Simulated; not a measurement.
## CaMg: what changed settings do

All trials start from this input:

```yaml
crystal:
  lattice:
    - [3.6681185438, 0.0, 0.0]
    - [-1.8340592719, 3.176683843, 0.0]
    - [0.0, 0.0, 5.622298]
  atoms:
    - { symbol: Ca, position: [0.0, 0.0, 0.5] }
    - { symbol: Mg, position: [0.66666667, 0.33333333, 0.0] }
basis:
  ecutwfc: 420
kpoints:
  mp_grid: { grid: [6, 6, 4] }
hamiltonian:
  xc: pbe
scf:
  occupations: { method: gaussian, width: 0.1 }
output:
  forces: true
  stress: true
  eigenvalues: true
```

Command:

```bash
dft run input.yaml --threads 1 --pin off --max-ram 1331MiB --backend cpu --events-out ev --progress --plain --runs-dir out
```

The run converges in 7 SCF iterations on 21 irreducible k-points: pressure 0.01 GPa, no gap.

The inputs are trials, many of them unsound on purpose. Their numbers show the effect of the settings and aren't properties of the material. Each trial's input is given as a difference from the reference's; energies are extrapolated to zero smearing where there is one, and pressure is positive in compression. Charged cells sit in a uniform background, and their pressures hang on that convention.

Question: Trial 1:

```diff
 crystal:
   atoms:
-    - { symbol: Mg, position: [0.66666667, 0.33333333, 0.0] }
+    - { symbol: Mg, position: [0.6666666667, 0.3333333333, 0.0], spin: 0.1 }
-basis:
-  ecutwfc: 420
+basis: {}
 kpoints:
-  mp_grid: { grid: [6, 6, 4] }
+  mp_grid: { grid: [3, 3, 1] }
 scf:
+  lower_state_search: "off"
+  max_iter: 30
+  convergence: { dr2_threshold: "1e-11 eV" }
 output:
+  populations: true
+magnetization:
+  spin_polarized: true
+  magnetic_field: 10
```

How does this run end?

Answer: The run converges in 14 SCF iterations on 3 irreducible k-points: pressure -0.18 GPa, no gap, cell moment 0.67 μB (in the typed magnetic field).

Question: Trial 2:

```diff
 kpoints:
-  mp_grid: { grid: [6, 6, 4] }
+  mp_grid: { kspacing: 1.2 }
 scf:
+  eigensolver: { real_solve: false }
+  max_iter: 99
```

What does the program give?

Answer: The run converges in 7 SCF iterations on 2 irreducible k-points: energy 17.4 meV per atom below the reference, pressure 0.35 GPa, gap on the sampled k-points 0.49 eV (the reference is a metal, so it comes from the sampling or the changed settings).

Question: Trial 3:

```diff
 basis:
-  ecutwfc: 420
+  ecutwfc: "18 Ry"
 hamiltonian:
-  xc: pbe
+  xc: lda-pz81
 scf:
+  mixing: { algorithm: anderson, beta: 0.054, ndim: 2, preconditioner: ldos }
+  max_iter: 40
+accuracy: low
```

How does this run end?

Answer: The program refuses the input:

```text
Error: YAML parse error: error: line 14 column 7: hamiltonian.xc: unknown variant `lda-pz81`, expected one of `lda`, `lda-pw`, `pw92`, `pbe`, `pbesol`, `rpbe`, `revpbe`, `blyp`, `pbe0`, `revpbe0`, `b3lyp`, `b3lyp5`, `hse06`, `wpbeh`, `hiss`, `lc_wpbe`, `cam_b3lyp`, `hf`, `r2scan` …
```

Next try, with these keys changed back:

```diff
 hamiltonian:
-  xc: lda-pz81
+  xc: pbe
```

The run converges in 29 SCF iterations on 21 irreducible k-points: energy 239 meV per atom above the reference, pressure 0.14 GPa (unreliable at so low a cutoff), no gap. It warns that the cutoff lies under the recommended one, 420 eV for these potentials.

Question: Trial 4:

```diff
 basis:
-  ecutwfc: 420
+  ecutwfc: 330
 scf:
+  algorithm: direct_min
+  max_iter: 69
```

What does the program give?

Answer: The run converges in 5 SCF iterations on 21 irreducible k-points: energy 3.26 meV per atom above the reference, pressure 0.01 GPa, no gap. It warns that the cutoff lies under the recommended one, 420 eV for these potentials.

Question: Trial 5:

```diff
 kpoints:
-  mp_grid: { grid: [6, 6, 4] }
+  mp_grid: { grid: [1, 1, 4], shift: [0.5, 0.5, 0.5] }
+  band_path: { path: [[0, 0, 0], [0.5, 0, 0], [0.5, 0.5, 0.5]], npoints: 8 }
 hamiltonian:
+  dispersion: d3bj
 scf:
-  occupations: { method: gaussian, width: 0.1 }
+  occupations: { method: cold, width: 0.0039 }
```

What happens?

Answer: The run converges in 9 SCF iterations on 2 irreducible k-points: pressure -0.58 GPa, largest force 0.114 eV/Å, no gap. It warns that the mesh lowers the symmetry.

Question: Trial 6:

```diff
+total_charge: -0.5
 basis:
+  xc_grid: 1
 kpoints:
-  mp_grid: { grid: [6, 6, 4] }
+  mp_grid: { grid: [3, 3, 2] }
+  band_path: { path: [VBM, CBM], npoints: 5 }
 hamiltonian:
-  xc: pbe
+  xc: pbesol
 scf:
+  mixing: { beta: 0.093, ndim: 12 }
+  convergence: { dr2_threshold: "1e-2 eV" }
+  max_iter: 52
 output:
-  eigenvalues: true
+  eigenvalues: false
```

What happens?

Answer: The run converges in 6 SCF iterations on 6 irreducible k-points: pressure -4.61 GPa (with the neutralising background of the charged cell). It warns that the SCF threshold is loose for the forces; that the SCF threshold is loose for the stress.

Question: Trial 7:

```diff
 crystal:
   lattice:
-    - [3.6681185438, 0.0, 0.0]
-    - [-1.8340592719, 3.176683843, 0.0]
-    - [0.0, 0.0, 5.622298]
+    - [4.1802019893, 0.0, 0.0]
+    - [-2.0901009947, 3.6201611157, 0.0]
+    - [0.0, 0.0, 6.4071924076]
 scf:
-  occupations: { method: gaussian, width: 0.1 }
+  occupations: { method: fermi_dirac, width: 0.016 }
+  n_extra_bands: 0
+  max_iter: 93
```

What does the program give?

Answer: The program refuses the input:

```text
Error: inconsistent input (scf.n_extra_bands, scf.occupations.method): n_bands = 10 leaves no empty band above the 10 bands per channel that the deck's 20 electrons occupy, and the occupations search for the Fermi level (a smearing at a finite width, or tetrahedra): a level found among occupied bands alone can fill a metal as an insulator …
```

Next try, with these keys changed back:

```diff
 scf:
-  n_extra_bands: 0
```

The run converges in 6 SCF iterations on 21 irreducible k-points: energy 272 meV per atom above the reference, pressure -3.96 GPa, no gap.

Question: Trial 8:

```diff
 kpoints:
-  mp_grid: { grid: [6, 6, 4] }
+  mp_grid: { grid: [3, 3, 1] }
 scf:
-  occupations: { method: gaussian, width: 0.1 }
+  occupations: { method: tetrahedron_uncorrected }
+  max_iter: 60
```

What does the program give?

Answer: The run converges in 7 SCF iterations on 3 irreducible k-points: energy 574 meV per atom above the reference, pressure -0.07 GPa, no gap. It warns that the printed bands weren't solved further after the SCF.

Question: Trial 9:

```diff
 basis:
-  ecutwfc: 420
+  ecutwfc: "28 Ry"
 scf:
-  occupations: { method: gaussian, width: 0.1 }
+  occupations: { method: fermi_dirac, width: 0.066 }
+  lower_state_search: standard
+  convergence: { dr2_threshold: "1e-7 eV" }
```

What happens?

Answer: The run converges in 7 SCF iterations on 21 irreducible k-points: energy 1.79 meV per atom above the reference, pressure 0.03 GPa, no gap. It warns that the cutoff lies under the recommended one, 420 eV for these potentials; that the SCF threshold is loose for the stress.

Question: Trial 10:

```diff
 basis:
+  ecutrho_ratio: 4
```

How does this run end?

Answer: The run converges in 7 SCF iterations on 21 irreducible k-points: the reference's energy to 0.01 meV per atom, pressure 0.01 GPa, no gap.

Question: Trial 11:

```diff
 basis:
-  ecutwfc: 420
+  ecutwfc: 570
+  ecutrho_ratio: 5
 kpoints:
-  mp_grid: { grid: [6, 6, 4] }
+  mp_grid: { grid: [3, 3, 1] }
 hamiltonian:
+  dispersion: d3bj
 scf:
-  occupations: { method: gaussian, width: 0.1 }
+  occupations: { method: fixed }
+  convergence: { dr2_threshold: "1e-5 eV" }
+  max_iter: 95
```

What happens?

Answer: It warns that the SCF threshold is loose for the forces; that the bands looked metallic on the way; that the SCF threshold is loose for the stress. The run stops unconverged after 95 SCF iterations:

```text
Error: did not converge after 95 iterations: dr2 = 5.37e-3 (threshold 1.00e-5), under the density mixer `msr1`, which `scf.mixing.algorithm: auto` chose by the deck's other keys (type `scf.mixing.algorithm: msr1` to keep it); at k-index 2, counted from 0 in this SCF's own list of k-points …
```

Next try, with these keys changed back:

```diff
 scf:
-  occupations: { method: fixed }
+  occupations: { method: gaussian, width: 0.1 }
```

The run converges in 6 SCF iterations on 3 irreducible k-points: pressure -1.28 GPa, no gap. It warns that the SCF threshold is loose for the forces; that the SCF threshold is loose for the stress.

Question: Trial 12:

```diff
+total_charge: 2
 kpoints:
-  mp_grid: { grid: [6, 6, 4] }
+  mp_grid: { grid: [1, 4, 5] }
```

How does this run end?

Answer: The run converges in 8 SCF iterations on 9 irreducible k-points: pressure 13.96 GPa (with the neutralising background of the charged cell), largest force 0.012 eV/Å, no gap. It warns that the mesh lowers the symmetry.

Time and hardware: 14 of the runs behind this (inputs of 2 atoms; 1 unconverged or failed) lasted 1.3 to 22 s of wall time each (median 3.4 s), on one thread (processor not recorded). For example: PBE+D3(BJ) single point (2 runs), 1.9 to 2.7 s each; PBE single point (10 runs), 1.3 to 5.1 s each; PBEsol single point, 22 s. This isn't a like-for-like benchmark. The program was a development build.
